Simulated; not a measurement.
La2S3O12:
```
CELL_PARAMETERS angstrom
      4.85164     2.80109     8.33203
     -4.85164     2.80109     8.33203
      0.00000    -5.60219     8.33203
ATOMIC_POSITIONS crystal
  La 0.35721 0.35721 0.35721
  La 0.64279 0.64279 0.64279
  La 0.14279 0.14279 0.14279
  La 0.85721 0.85721 0.85721
  S  0.53257 0.96743 0.25000
  S  0.46743 0.03257 0.75000
  S  0.25000 0.53257 0.96743
  S  0.75000 0.46743 0.03257
  S  0.96743 0.25000 0.53257
  S  0.03257 0.75000 0.46743
  O  0.50596 0.11674 0.27135
  O  0.49404 0.88326 0.72865
  O  0.27135 0.50596 0.11674
  O  0.72865 0.49404 0.88326
  O  0.11674 0.27135 0.50596
  O  0.88326 0.72865 0.49404
  O  0.22865 0.38326 0.99404
  O  0.77135 0.61674 0.00596
  O  0.38326 0.99404 0.22865
  O  0.61674 0.00596 0.77135
  O  0.99404 0.22865 0.38326
  O  0.00596 0.77135 0.61674
  O  0.44124 0.18412 0.59896
  O  0.55876 0.81588 0.40104
  O  0.59896 0.44124 0.18412
  O  0.40104 0.55876 0.81588
  O  0.18412 0.59896 0.44124
  O  0.81588 0.40104 0.55876
  O  0.90104 0.31588 0.05876
  O  0.09896 0.68412 0.94124
  O  0.31588 0.05876 0.90104
  O  0.68412 0.94124 0.09896
  O  0.05876 0.90104 0.31588
  O  0.94124 0.09896 0.68412
```

Relaxed with PBE. Special points in fractions of this cell's reciprocal vectors: Γ (0.000, 0.000, 0.000); T (0.500, 0.500, 0.500); H2 (0.758, 0.242, 0.500); H0 (0.500, -0.242, 0.242); L (0.500, 0.000, 0.000); S0 (0.371, -0.371, 0.000); S2 (0.629, 0.000, 0.371); F (0.500, 0.000, 0.500).

### Question
List the band energies nearest the valence-band maximum at these points for DFT-PBE with PAW potentials.

### Answer
In eV from the valence-band maximum; about four levels below and three above (degenerate sets whole), none deeper than 8.9 eV; points with the same levels are listed once.

```tsv
k	below	above
Γ	-0.13 -0.13 -0.02 -0.02 -0.01	4.70 4.71 4.72 4.72
T	-0.12 -0.12 -0.12 -0.12 -0.08 -0.08	4.71 4.71 4.72 4.72
H2	-0.10 -0.10 -0.05 -0.05	4.71 4.71 4.72 4.72
S0	-0.12 -0.09 -0.09 -0.03	4.71 4.71 4.72 4.72
F	-0.16 -0.10 -0.09 0.00	4.71 4.71 4.72 4.72
```

Space group R-3c. The first step of the workflow began from a Materials Project structure, measured or hypothetical; the Crystallography Open Database copy checked does not list it. Its standing as an ambient phase is unchecked. The PBE relaxation kept the symmetry of its start; whether a distortion lowers the energy is not shown. Scalar-relativistic: spin–orbit coupling is off unless named, which matters more the heavier the elements.

Potentials: the later of the program's two PAW sets.
